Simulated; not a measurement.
# Polymorphs and borrowed structures of GaSb

GaSb was placed in 7 structures, borrowed from other compounds or built from prototypes, and relaxed with PBEsol and then r2SCAN+rVV10 in a plane-wave code, symmetry kept. Energies are static, from a final single point; gaps are the least over its mesh and special points. Simulated, non-magnetic, generated structures, which need not be known phases.

| start | ends in | volume (Å³/atom) | energy, r2SCAN+rVV10 (meV/atom) | gap, r2SCAN+rVV10 (eV) | shaken (PBEsol) |
| --- | --- | --- | --- | --- | --- |
| NiAs type | P6_3/mmc | 23.46 | 283 | metal | returns (8 atoms) |
| 4H polytype | P6_3mc | 28.41 | 3 | 0.52 | returns (8 atoms) |
| wurtzite | P6_3mc | 28.42 | 10 | 0.41 | returns (8 atoms) |
| rocksalt | Fm-3m | 23.38 | 242 | metal | undecided on its mesh |
| CsCl type | Pm-3m | 22.54 | 467 | metal | falls 73 meV |
| h-MgO type | P6_3/mmc | 27.75 | 330 | metal | falls 115 meV |
| zincblende | F-43m | 28.43 | 0 | 0.51 | returns (8 atoms) |

Energies count from the lowest cell; the last column tells what a randomly displaced small cell does when relaxed without symmetry, which tests only the distortions that fit it.

The two lowest cells, from zincblende and 4H polytype, differ by 3 meV an atom, too little for a functional to decide. Other structures, not tried here, could lie lower.

The falls are PBEsol's, in meV an atom on the shaken cell's own mesh; a cell that falls isn't a minimum, and its place in the table may change once it distorts.

The cells in order of energy (the first three):
- zincblende: F-43m, 28.43 Å³ an atom. Ga has 4 Sb at 2.64 Å; Sb has 4 Ga at 2.64 Å.
- 4H polytype: P6_3mc, 28.41 Å³ an atom. Ga is surrounded by 4 Sb at 2.64 Å; Ga is surrounded by 4 Sb at 2.64–2.66 Å; Sb is surrounded by 4 Ga at 2.64 Å; Sb is surrounded by 4 Ga at 2.64–2.66 Å.
- wurtzite: P6_3mc, 28.42 Å³ an atom. Ga has 4 Sb at 2.64–2.65 Å; Sb has 4 Ga at 2.64–2.65 Å.

The lowest symmetric cell:
```yaml
crystal:
  lattice:
    - [0.00000, 3.05193, 3.05193]
    - [3.05193, 0.00000, 3.05193]
    - [3.05193, 3.05193, 0.00000]
  atoms:
    - { symbol: Ga, position: [0.00000, 0.00000, 0.00000] }
    - { symbol: Sb, position: [0.25000, 0.25000, 0.25000] }
```

No spin-orbit coupling is included; it can move band edges with weight on the heavy atoms by tenths of an eV.

Wall-clock times with 2 to 8 atoms in the input: r2SCAN+rVV10 single point (7 runs), 3 to 21 s each; r2SCAN+rVV10 relaxation (7 runs), 8.1 to 42 s each; PBEsol relaxation (14 runs), 2.1 s to 11 min each. They ran on 2 to 4 threads of various AMD EPYC, Arm Neoverse and Intel Xeon processors. Launch command of the longest: `dft run input.yaml --threads 2 --pin off --max-ram 2211MiB --backend cpu --events-out ev --progress --plain --runs-dir out`. The times give a sense of scale, and aren't a controlled comparison. The hosts were shared, so the times are rough. The program was a development build.
